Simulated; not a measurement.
# Cs₃TlCl₆ in 6 trial structures

Cs₃TlCl₆ was placed in 6 structures, taken from a database of computed structures, borrowed from other compounds or built from prototypes, and relaxed with PBEsol and then r2SCAN+rVV10, symmetry kept. Energies are static, from a final single point; gaps are the least over its mesh and special points. Computed values for non-magnetic cells; some structures come from databases, others from prototypes and may be hypothetical.

```
                         start  ends in  volume (Å³/atom)  energy, r2SCAN+rVV10 (meV/atom)  gap, r2SCAN+rVV10 (eV)  shaken (PBEsol)
        Na3YCl6 type (No. 148)      R-3             36.51                                0                    3.10       not tested
        Na3AlF6 type (No. 148)      R-3             36.58                                0                    3.10       not tested
         Cs3YF6 type (No. 139)   I4/mmm             39.49                               72                    1.90       not tested
       Na3GdBr6 type (No. 146)      R-3             36.56                                0                    3.09       not tested
database cell Fm-3m (10 atoms)    Fm-3m             37.93                               34                    3.12       not tested
         Li3ErBr6 type (No. 5)    P-31m             50.07                               42                    3.16       not tested
```
Energies count from the lowest cell; the last column tells what a randomly displaced small cell does when relaxed without symmetry, which tests only the distortions that fit it.

Of the symmetric cells the lowest is the one started from Na3AlF6 type (No. 148), which ends in R-3 (No. 148), 34 meV an atom below the next (database cell Fm-3m (10 atoms)). Other structures, not tried here, could lie lower.

The start from Na3GdBr6 type (No. 146), Na3YCl6 type (No. 148) relaxes into the same structure as Na3AlF6 type (No. 148).

The cells in order of energy (the first three):
- Na3AlF6 type (No. 148): R-3, 36.58 Å³ an atom. Cs has 6 Cl at 3.30 Å; Cs has 6 Cl at 3.47–3.62 Å; Tl has 6 Cl at 2.60 Å; Cl has 1 Tl at 2.60 Å and 3 Cs at 3.30–3.62 Å.
- database cell Fm-3m (10 atoms): Fm-3m, 37.93 Å³ an atom. Cs is surrounded by 12 Cl at 4.07 Å; Cs is surrounded by 6 Cl at 3.17 Å; Tl is surrounded by 6 Cl at 2.58 Å; Cl is surrounded by 1 Tl at 2.58 Å and 5 Cs at 3.17–4.07 Å.
- Li3ErBr6 type (No. 5): P-31m, 50.07 Å³ an atom. Around Cs lie 6 Cl at 3.46 Å; around Tl lie 6 Cl at 2.62 Å; around Cl lie 1 Tl at 2.62 Å and 3 Cs at 3.46 Å.

The lowest symmetric cell:
```
Cs Tl Cl
1.0
     4.18821    2.41807    6.02069
    -4.18821    2.41807    6.02069
     0.00000   -4.83613    6.02069
Cs Tl Cl
3 1 6
Direct
  0.00000 0.00000 0.00000
  0.74378 0.74378 0.74378
  0.25622 0.25622 0.25622
  0.50000 0.50000 0.50000
  0.69349 0.19120 0.36867
  0.63133 0.30651 0.80880
  0.80880 0.63133 0.30651
  0.19120 0.36867 0.69349
  0.36867 0.69349 0.19120
  0.30651 0.80880 0.63133
```

Spin-orbit coupling is left out; in compounds of Pb, Bi, Tl or Hg it can lower a gap by up to about 1 eV, split its edges or invert the bands.

Wall times with 10 atoms in the input: r2SCAN+rVV10 single point (6 runs), 21 to 70 s each; PBEsol relaxation (6 runs), 16 s to 3.2 min each; r2SCAN+rVV10 relaxation (6 runs), 38 s to 3.7 min each. They ran on 4 threads of various Arm Neoverse and Intel Xeon processors. Launch command: `dft run input.yaml --threads 4 --pin off --max-ram 4608MiB --backend cpu --events-out ev --progress --plain --runs-dir out`. The times give a sense of scale, and aren't a controlled comparison. The hosts were shared, and the program was a development build.
